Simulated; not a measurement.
Q: TiAl3 in space group I4/mmm (No. 139; Al on 2b, Al on 4d, Ti on 2a) is relaxed with r²SCAN (plane waves, PAW). What lattice parameters of the conventional cell result?

A: a = 3.824 Å, c = 8.563 Å.

Symmetry was held in the r²SCAN relaxation. No spin polarisation was allowed. Axis ratios of metals converge slowly with the k-mesh, so a and c are less sure than the volume.

Potentials: the later of the program's two PAW sets.
